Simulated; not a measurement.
**Formation energy of Ac3Zn in the antiAuCu3 structure**

The computed numbers are results of PBEsol, scalar-relativistic (no spin polarisation) in a plane-wave PAW code at 600 eV, Γ-centred 6×6×6 mesh, 0.05 eV Gaussian smearing. The datasets are the program's generated set soft_2.

This is a trial structure made by placing the elements on a prototype's sites, so it needn't be the stable form.

The structure is cubic, space group Pm-3m (No. 221). Conventional cell: a = 5.161 Å, b = 5.161 Å, c = 5.161 Å, α = 90.00°, β = 90.00°, γ = 90.00°. Ac (site symmetry 4/mmm) is surrounded by 8 Ac at 3.65 Å and 4 Zn at 3.65 Å. Zn (site symmetry m-3m) is surrounded by 12 Ac at 3.65 Å. (Shells end 15 % past the nearest neighbour.)

The elements were computed in their standard states with the same datasets, cutoff and functional (metals past bismuth relaxed, though not below 94.5 % of their measured volumes, the rest of the way estimated from pressure and bulk modulus). Total energies depend on the potentials used, so only differences within one code and one set of settings carry meaning.

Energy of the relaxed cell (4 atoms, smearing extrapolated to zero): -50855.778 eV. Elements, in eV/atom: Ac -15858.377, Zn -3280.907.

Task: What is the formation energy?

Result: [-50855.778 − (3 × -15858.377 + 1 × -3280.907)] / 4 = 0.07 eV/atom, or 6 kJ per mole of atoms.

The value is for 0 K, without zero-point energy. A positive value means that this structure is unstable even against the elements at this level.

The calculation's cell holds 75 valence electrons, an odd number. Without magnetic order each band takes two, so one stays part-filled and the crystal must be a metal.

No spin–orbit coupling, a notable omission for heavy elements.

Time and hardware: 5 of the runs behind this (PBEsol single point; inputs of 4 atoms) needed 10 to 41 s of wall time each (median 11 s), on 4 threads (processor not recorded). Launch command: `dft run input.yaml --threads 4 --pin off --max-ram 4096MiB --backend cpu --events-out ev --progress --plain --runs-dir out`. The program was a development build.
